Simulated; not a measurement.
TiPbO3 (cubic perovskite, Pm-3m), PBE in a plane-wave PAW code, all energies at zero smearing, with the estimated change up to a 700 eV cutoff added, with one set of potentials and settings (totals compare only within such a set). Cell of 5 atoms (1 Ti, 1 Pb, 3 O): -16112.359 eV.

```json
[
 {"element": "Ti", "reference phase": "P6/mmm, 3 atoms in the cell", "E (eV/atom)": "-2499.6739"},
 {"element": "Pb", "reference phase": "Fm-3m, 1 atoms in the cell", "E (eV/atom)": "-11906.4191"},
 {"element": "O", "reference phase": "C2/m, 4 atoms in the cell, spin-polarised", "E (eV/atom)": "-565.0000"}
]
```

Formation energy per atom, worked out: (-16112.359 − 1×(-2499.6739) − 1×(-11906.4191) − 3×(-565.0000))/5 = -2.253 eV/atom (-217 kJ per mol of atoms), at 0 K, without zero-point energy or fitted corrections.

This is a known high-temperature phase of the composition, computed here at zero pressure and temperature. The cell was relaxed with PBE under the symmetry of its start. At this level the phase is dynamically unstable (imaginary phonons). No spin polarisation was allowed. The references are the lowest solids computed at this level, not always the standard phases (solids in place of the gases). Spin–orbit coupling is left out wherever it is not named.

Potentials: the later of the program's two PAW sets.
